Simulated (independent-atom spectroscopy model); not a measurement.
Model calculation of the refractive index n = 1 − δ + i β from Henke atomic scattering factors, independent atoms; the tables cover 30 eV to 30 keV.

The intended calculation: AgTe₁₀Au₄, density 8.87 g/cm³, photon energy 4510.8 eV.

**Question.** The run returned δ = 6.107e-06 and β = 1.604e-06. What was wrong with the input?

**Answer.** The density was typed ten times too small, and δ and β scale with it. The sound input gives δ = 6.107e-05 and β = 1.604e-05. The typed input was:

```yaml
formula: AgTe10Au4
density: 0.887   # g/cm3
photon_energy: 4510.8   # eV
```
